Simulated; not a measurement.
A starting guess for Hf₂O₃:

```
CELL_PARAMETERS angstrom
      3.52862     0.00000     0.00000
      0.00000     3.52862     0.00000
      0.00000     0.00000     5.06750
ATOMIC_POSITIONS crystal
  Hf 0.50000 0.00000 0.75461
  Hf 0.00000 0.50000 0.24539
  O  0.00000 0.00000 0.00000
  O  0.50000 0.50000 0.00000
  O  0.00000 0.00000 0.50000
```

What pressure and largest force component does PBEsol (plane waves, PAW) find here?

-1.9 GPa and 0.70 eV/Å.

Cell and atoms are relaxed under the start's symmetry. What changes?

The volume shrinks by 1.3 % and the energy changes by -6 meV/atom; space group P-4m2. Structure at the end of this first relaxation, on a coarse k-mesh:
```
CELL_PARAMETERS angstrom
      3.53119     0.00000     0.00000
      0.00000     3.53119     0.00000
      0.00000     0.00000     4.99410
ATOMIC_POSITIONS crystal
  Hf 0.50000 0.00000 0.74976
  Hf 0.00000 0.50000 0.25024
  O  0.00000 0.00000 0.00000
  O  0.50000 0.50000 0.00000
  O  0.00000 0.00000 0.50000
```

The start of the workflow was typed in or built on a structure type; neither database checked (COD, Materials Project) lists it. Its standing as an ambient phase is unchecked. The cell was relaxed with PBEsol under the symmetry of its start; its stability against distortions is not shown here. No spin polarisation was allowed. Scalar-relativistic: spin–orbit coupling is off unless named, which matters more the heavier the elements.

Potentials: the later of the program's two PAW sets.
